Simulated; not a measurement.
## From formation energies to a reaction energy: CoNiGe

Level of theory: DFT PBE, scalar-relativistic, plane waves, PAW. Settings: cutoff 420 eV, Γ-centred meshes spaced at most about 0.3 Å⁻¹, and about 0.25 Å⁻¹ or finer for metals (2π included), Gaussian smearing. No spin polarisation.

The zero of energy is the elements' standard structures at the same level; no fitted shifts are applied.

These are static total energies at zero pressure.

A trial structure of CoNiGe (reached from: random cell; relaxed: space group P4mm (No. 99), a = 2.790 Å, c = 5.095 Å) has a formation energy of 0.223 eV/atom. At its composition the lowest mixture among the elements and 18 reference phases computed alike (others may be missing) consists of these:

| phase | source | ΔE_f (eV/atom) |
| --- | --- | --- |
| Co (solid) | element | -0.001 |
| CoGe (C2/m) | Materials Project | -0.205 |
| Ni5Ge3 (C2/c) | Materials Project | -0.309 |

The lowest database cell of Co (-0.001) lies slightly below the reference, hence the non-zero entry.

Task: Write the balanced decomposition and find its energy per atom, per formula unit and per mole of formula units.

Result: Balancing Co, Ni and Ge gives 5 CoNiGe → 3 Co + 2 CoGe + Ni5Ge3. The left side holds 15 atoms, and the products take 3/15 (Co), 4/15 (CoGe) and 8/15 (Ni5Ge3) of them. The mixture therefore lies at 3/15 × (-0.001) + 4/15 × (-0.205) + 8/15 × (-0.309) = -0.220 eV/atom. The reaction energy is -0.220 − (0.223) = -0.443 eV/atom. Times 3 atoms that is -1.329 eV per CoNiGe, and times 96.485 it is -128 kJ per mole of CoNiGe. Decomposition is downhill, so the trial structure is unstable against this mixture.
